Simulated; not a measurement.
Ta$_{2}$CF$_{2}$:
```
CELL_PARAMETERS angstrom
      3.20698     0.00000     0.00000
     -1.60349     2.77733     0.00000
      0.00000     0.00000    36.00000
ATOMIC_POSITIONS crystal
  F  0.33333 0.66667 0.43087
  Ta 0.66667 0.33333 0.46978
  C  0.00000 0.00000 0.50000
  Ta 0.33333 0.66667 0.53022
  F  0.66667 0.33333 0.56913
```
Free-standing layer in the xy plane with vacuum along z and no interaction between images.

Relaxed with PBE.

Problem. All from the unnamed program at the PBE level (PAW), unless another level is named. Give the highest zone-centre frequency.

Solution. 22.81 THz.

Problem. And the dynamical stability at Γ?

Solution. no clearly imaginary mode.

Space group P-3m1 (M2XT2 MXene (fcc sites)-type). The layer was typed in or built on a layer type; whether it exists free-standing was not checked. The PBE relaxation kept the symmetry of its start. No spin polarisation was allowed. As this level gives no gap, phonon frequencies hold no LO–TO term and depend on the k-mesh and smearing (Fermi–Dirac, 0.1 eV here). Scalar-relativistic: spin–orbit coupling is off unless named, which matters more the heavier the elements.

Potentials: the later of the program's two PAW sets.
